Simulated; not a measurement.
# PaSi2 in the MoSi2-type structure

Level of theory: DFT, PBE, scalar-relativistic, collinear spin; plane waves to 420 eV with PAW datasets, 12×12×12 k-mesh, Gaussian smearing of 0.05 eV; PAW files: the program's generated set soft_2.

```
Pa Si
1.0
    -1.99652    1.99652    3.93784
     1.99652   -1.99652    3.93784
     1.99652    1.99652   -3.93784
Pa Si
1 2
Direct
  0.00000 0.00000 0.00000
  0.35749 0.35749 0.00000
  0.64251 0.64251 0.00000
```

The structure was built from a prototype; whether the compound forms in it isn't claimed.

Magnetic state: non-magnetic, site spin moments none.

The run above is the reference. The same cell was run again with other input settings; several of them aren't fit for production, so the rows show the settings' effect and aren't properties of the material.

| keys changed | outcome | ΔE (meV/atom) | P (GPa) | gap on the mesh (eV) | cell moment (μB) | largest force component (eV/Å) | SCF iterations | rough core-seconds | new warnings |
| --- | --- | --- | --- | --- | --- | --- | --- | --- | --- |
| none (reference) | converged | 0.0 | 0.0 | metal | 0.00 | 0.010 | – | – | – |
| scf.occupations.width: 0.05 → null; scf.occupations.method: "gaussian" → "tetrahedron"; kpoints.mp_grid.shift: [0.5, 0.5, 0.5] | converged | 0.0 | 0.0 | metal | 0.00 | 0.025 | 21 | 30 | band table not solved further; tetrahedron derivatives may miss energy slope |
| basis.ecutwfc: 420 → "600 eV" | converged | -0.5 | 0.0 | metal | 0.00 | 0.010 | 11 | 30 | – |
| basis.ecutwfc: 420 → "600 eV"; scf.n_extra_bands: 4 | converged | -0.5 | 0.0 | metal | 0.00 | 0.010 | 11 | 25 | moment headroom below auto |
| scf.eigensolver.kind: "davidson"; basis.precision: "f64"; hamiltonian.xc: "pbe" → "r2scan"; scf.mixing.preconditioner: "kerker_dos" | converged | – | 0.1 | metal | 0.40 | 0.217 | 24 | 50 | cutoff below recommended |
| basis.ecutrho_ratio: 4 → 6; scf.algorithm: "density_mixing" | converged | 0.0 | 0.0 | metal | 0.00 | 0.010 | 10 | 17 | – |

ΔE is the energy with the smearing extrapolated to zero. It is left out where the change alters the Hamiltonian or the spin treatment. The varied runs start from atomic densities (corrected by the program's trained start where that serves), with the default search for lower states unless a row changes it.

(1) What happens with these changes: hamiltonian.xc: "pbe" → "pbesol"?

(2) What happens with these changes: kpoints.mp_grid.shift: [0.5, 0.5, 0.5]?

Answers:

(1) outcome converged, P (GPa) -3.3, gap on the mesh (eV) metal, cell moment (μB) 0.00, largest force component (eV/Å) 0.002, SCF iterations 11, rough core-seconds 16.

(2) outcome converged, ΔE (meV/atom) 0.8, P (GPa) 0.0, gap on the mesh (eV) metal, cell moment (μB) 0.00, largest force component (eV/Å) 0.003, SCF iterations 10, rough core-seconds 15.

2 further runs (cut off, refused for memory, with changed atoms or starts, or in doubt) are left out.

Of the reference: Spin–orbit coupling, which matters for such heavy elements, is left out. The run wasn't fully tested for a lower electronic state.

Hardware for the timed runs behind this: 2 threads of AMD EPYC 9R45 (Zen 5). The hosts were shared with other jobs. The program was a development build.
